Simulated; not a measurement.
Here is the system:

Ti2N:
Space group I4₁/amd, origin choice 1 (No. 141); a = b = 4.106 Å, c = 8.774 Å, α = β = γ = 90.00°

```tsv
atom	site	symmetry	x	y	z
Ti	8e	2mm.	0.0000	0.0000	0.2313
N	4a	-4m2	0.0000	0.0000	0.0000
```
(The calculation used a cell of 6 atoms; values per cell refer to that cell.)

This is the PBEsol-relaxed structure.

All from DFT-PBEsol with PAW potentials, unless another level is named. Give the electronic character.

metallic (no gap).

What about the density of states at the Fermi level?

0.39 states/eV per atom (mean over ±0.08 eV).

And the formation energy from the elements (no fitted shifts)?

-1.44 eV/atom.

Space group I4_1/amd (anti-anatase). The workflow started from a Materials Project entry (that database holds measured and hypothetical structures alike); the Crystallography Open Database files this formula in space group No. 141, but the cells were not matched. Whether it is the stable phase at ambient conditions was not checked. Symmetry was held in the PBEsol relaxation; of distortions, only those at the zone centre were tested. The run is not spin-polarised. The references are the lowest solids computed at this level, not always the standard phases (solids in place of the gases).

Potentials: the later of the program's two PAW sets.
